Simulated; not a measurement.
Given:

Relaxed SiO$_{2}$ (space group P6_322):

```
CELL_PARAMETERS angstrom
      5.01187     0.00000     0.00000
     -2.50594     4.34041     0.00000
      0.00000     0.00000     8.53970
ATOMIC_POSITIONS crystal
  Si 0.66667 0.33333 0.93704
  Si 0.33333 0.66667 0.43704
  Si 0.66667 0.33333 0.56296
  Si 0.33333 0.66667 0.06296
  O  0.00000 0.41142 0.00000
  O  0.58858 0.00000 0.50000
  O  0.58858 0.58858 0.00000
  O  0.00000 0.58858 0.50000
  O  0.41142 0.00000 0.00000
  O  0.41142 0.41142 0.50000
  O  0.66667 0.33333 0.75000
  O  0.33333 0.66667 0.25000
```

A phonon eigenvector at Γ is frozen into this cell: atom i moves by Q times the vector below, so Q is the largest atomic displacement, in Å. The cell is held. It is one choice among 2 degenerate patterns.

```tsv
atom	x	y	z
Si1	0.049	-0.572	0.000
Si2	-0.049	0.572	0.000
Si3	0.049	0.572	0.000
Si4	-0.049	-0.572	0.000
O5	-0.011	-0.767	0.309
O6	0.000	0.786	-0.619
O7	0.011	-0.767	0.309
O8	0.011	0.767	0.309
O9	0.000	-0.786	-0.619
O10	-0.011	0.767	0.309
O11	0.219	0.000	0.000
O12	-0.219	0.000	0.000
```

These are LDA (plane waves to 420 eV, PAW, scalar-relativistic) values and carry that method's errors. k mesh 6×6×3 (Γ-centred), fixed occupations. SiO2 was relaxed with its symmetry unable to fall. This structure of SiO2 comes from the Materials Project and wasn't matched to a measured cell, so whether it has been observed is unchecked; the measured ambient cells at hand have space group No. 92 or 136 or 152 or 180. ΔE is measured from the undisplaced structure.

The scan covers Q from -0.275 to 0.275 Å in 13 points.

Is the energy the same for equal positive and negative displacements?

Even: the same for both signs.

Which space group does the distorted structure have?

P2_1 (No. 4), lowered from P6_322.

What is the energy change at Q = 0.275 Å?

8.4 meV/cell.

What harmonic wavenumber does the curvature at Q = 0 give?

20i cm⁻¹.

(For displaced atoms, the force is minus the slope of the energy, and its curvature is a force constant, which sets phonon frequencies.)
